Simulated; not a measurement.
# How far is this Cr3B4 from the hull?

Level of theory: DFT PBE, scalar-relativistic, plane waves, PAW. Settings: cutoff 420 eV, Γ-centred meshes spaced at most about 0.3 Å⁻¹, and about 0.25 Å⁻¹ or finer for metals (2π included), Gaussian smearing. Spin is collinear in cells that carry moments; the others ran without spin or lost their moments.

Energies over the elements count from the elements' standard structures at the same level, with no fitted energy shifts.

These are static total energies at zero pressure. The magnetic state reached may not be the lowest.

The competitors are the elements and 7 reference phases of this chemical system (from databases or known types: Cr2B, Cr2B3, Cr3B4, Cr5B3, CrB, CrB2, CrB4), relaxed at the same level; other known phases may be missing.

The candidate was reached from: random cell.

```cif
data_structure
_symmetry_space_group_name_H-M 'P 1'
_symmetry_Int_Tables_number 1
_cell_length_a 5.9834
_cell_length_b 5.9834
_cell_length_c 5.9834
_cell_angle_alpha 96.204
_cell_angle_beta 96.204
_cell_angle_gamma 141.615
_cell_volume 125.62
loop_
_atom_site_label
_atom_site_type_symbol
_atom_site_fract_x
_atom_site_fract_y
_atom_site_fract_z
_atom_site_occupancy
Cr1 Cr 0.50000 0.00000 0.50000 1
Cr2 Cr 0.00000 0.50000 0.50000 1
Cr3 Cr 0.00000 0.00000 0.00000 1
B1 B 0.00000 0.74909 0.74909 1
B2 B 0.00000 0.25091 0.25091 1
B3 B 0.74909 0.00000 0.74909 1
B4 B 0.25091 0.00000 0.25091 1
```

Problem. Is it stable, and against what?

Solution. Not stable. Its formation energy is 2.070 eV/atom. The lowest competing mixture at this composition is this:

| phase | space group | source | share of atoms | ΔE_f (eV/atom) |
| --- | --- | --- | --- | --- |
| CrB | I4_1/amd (No. 141) | Materials Project | 0.7619 | -0.536 |
| CrB4 | Pnnm (No. 58) | Materials Project | 0.2381 | -0.312 |

The mixture lies at -0.483 eV/atom, and the candidate lies 2.55 eV/atom above it. The candidate matches no cell in the subsets of the Crystallography Open Database and the Materials Project at hand. The margin is far too high for a likely synthesis. The Crystallography Open Database lists this formula in another space group (No. 71). It carries parallel moments up to 0.7 μB.
